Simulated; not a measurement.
Pressure against volume in TaSi4W

The structure comes from a proposed guess, relaxed at this level; another structure or a mixture of phases may lie lower.

Computed with DFT PBE, scalar-relativistic, plane waves, PAW. Settings of the last relaxation (12-atom cell): 420 eV, 10×10×2 k points, Gaussian smearing of 0.10 eV, no spin polarisation.

```yaml
crystal:
  lattice:
    - [3.25188, 0.00000, 0.00000]
    - [0.00000, 3.25188, 0.00000]
    - [0.00000, 0.00000, 16.09810]
  atoms:
    - { symbol: Ta, position: [0.00000, 0.50000, 0.87216] }
    - { symbol: Ta, position: [0.50000, 0.00000, 0.12784] }
    - { symbol: Si, position: [0.50000, 0.00000, 0.95885] }
    - { symbol: Si, position: [0.50000, 0.00000, 0.78714] }
    - { symbol: Si, position: [0.00000, 0.50000, 0.04115] }
    - { symbol: Si, position: [0.00000, 0.50000, 0.21286] }
    - { symbol: Si, position: [0.00000, 0.50000, 0.70409] }
    - { symbol: Si, position: [0.00000, 0.50000, 0.54136] }
    - { symbol: Si, position: [0.50000, 0.00000, 0.29591] }
    - { symbol: Si, position: [0.50000, 0.00000, 0.45864] }
    - { symbol: W, position: [0.50000, 0.00000, 0.62186] }
    - { symbol: W, position: [0.00000, 0.50000, 0.37814] }
```

The cell was set to several volumes, with shape and atoms relaxed at each where symmetry leaves them free. Pressure is positive in compression, and energies count from the lowest row. No row has a gap on its mesh.

```csv
row,V (Å³/atom),P (GPa),ΔE (meV/atom)
1,12.484,33.26,157.7
2,12.909,22.84,83.5
3,13.335,?,?
4,13.761,6.42,8.2
5,14.186,0.00,0.0
6,14.612,-5.47,7.5
7,15.037,-10.10,28.4
8,15.605,-15.18,73.6
```

Question: Find B = −V·ΔP/ΔV from rows 4 and 6 and from rows 1 and 2, and from the two its slope B′ and its value B0 at zero pressure.

Answer: Rows 4 and 6 give −(13.761 + 14.612)/2 × (-5.47 − (6.42))/(14.612 − 13.761) = 198.2 GPa at a mean pressure of 0.48 GPa. Rows 1 and 2 give −(12.484 + 12.909)/2 × (22.84 − (33.26))/(12.909 − 12.484) = 311.3 GPa at a mean pressure of 28.05 GPa. So B′ = (311.3 − 198.2)/(28.05 − (0.48)) = 4.10 and B0 = 198.2 − 4.10 × (0.48) = 196.2 GPa. A third-order Birch–Murnaghan fit to all the energies gives B0 = 196.9 GPa and B′ = 4.4.

Question: Estimate the pressure and energy of row 3.

Answer: From row 5, V0 = 14.186 × (1 + (0.00)/196.2) = 14.186 Å³/atom. Murnaghan's form P = (B0/B′)·[(V0/V)^B′ − 1] gives (196.2/4.10) × [(14.186/13.335)^4.10 − 1] = 13.82 GPa; the computed pressure is 13.97 GPa, so the estimate is off by -0.15 GPa. The work of compression from row 4, with the mean of the two pressures, gives ΔE = 8.2 + (13.82 + 6.42)/2 × (13.761 − 13.335)/160.2 × 1000 = 35.1 meV/atom (1 eV/Å³ = 160.2 GPa); the computed value is 35.0 meV/atom.

Spin–orbit coupling, which can matter for Ta and W, is left out. All volumes keep the k mesh of the relaxed cell. A later test with randomly moved atoms came back to the same energy, though modes that don't fit the test's cell weren't probed.

Wall-clock times with 12 atoms in the input, where recorded: PBE cell relaxation (2 runs), 34 s to 4 min each; PBE fixed-volume relaxation (7 runs), 1.9 to 2.8 min each. They ran on one thread of Intel Xeon at 2.7 GHz. Launch command: `dft run input.yaml --threads 1 --pin off --max-ram 2560MiB --backend cpu --events-out ev --progress --plain --runs-dir out`. This isn't a like-for-like benchmark. The hosts were shared, so the times are rough. The program was a development build.
